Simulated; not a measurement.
Computed with an electronic-structure code, DFT PBE, scalar-relativistic, plane waves, PAW. Settings: cutoff 420 eV, Γ-centred meshes spaced at most about 0.3 Å⁻¹, and about 0.25 Å⁻¹ or finer for metals (2π included), Gaussian smearing. No spin polarisation.

Temperature and zero-point effects are left out.

Compare these two cells of ScICl2, each relaxed at this level.

A.

Space group P-6m2 (No. 187). a = 3.666 Å, b = 3.666 Å, c = 13.169 Å, α = 90.00°, β = 90.00°, γ = 120.00°
```csv
atom,site,symmetry,x,y,z
Sc,1a,-6m2,0.0000,0.0000,0.0000
I,1d,-6m2,0.3333,0.6667,0.5000
Cl,2g,3m.,0.0000,0.0000,0.8279
```

B.

Space group P6/mmm (No. 191). a = 3.666 Å, b = 3.666 Å, c = 13.871 Å, α = 90.00°, β = 90.00°, γ = 120.00°
| atom | site | symmetry | x | y | z |
| --- | --- | --- | --- | --- | --- |
| Sc | 1b | 6/mmm | 0.0000 | 0.0000 | 0.5000 |
| I | 1a | 6/mmm | 0.0000 | 0.0000 | 0.0000 |
| Cl | 2e | 6mm | 0.0000 | 0.0000 | 0.3366 |

Question: Which is lower in energy, and by how much?

Answer: They are level within the accuracy (under 1 meV/atom apart). A has space group P-6m2 (No. 187), 38.3 Å³/atom and no gap on its mesh; B has space group P6/mmm (No. 191), 40.4 Å³/atom and no gap. In A, Sc has 2 Cl at 2.27 Å; I has 6 I at 3.67 Å; Cl has 1 Sc at 2.27 Å. In B, around Sc lie 2 Cl at 2.27 Å; I has 6 I at 3.67 Å; Cl is surrounded by 1 Sc at 2.27 Å. Both come from invented guesses.

The k mesh leaves some 4 meV/atom of noise in the energy of each metallic cell. No dispersion correction is applied, so the spacing and binding between layers, chains or molecules are poorly described (P-6m2, P6/mmm), and this can change margins and order among such cells. Spin–orbit coupling, which can matter for I, is left out. The zero gap of P-6m2, P6/mmm may come from the functional, which often closes small gaps. Cells relaxed within their symmetry can be saddle points.
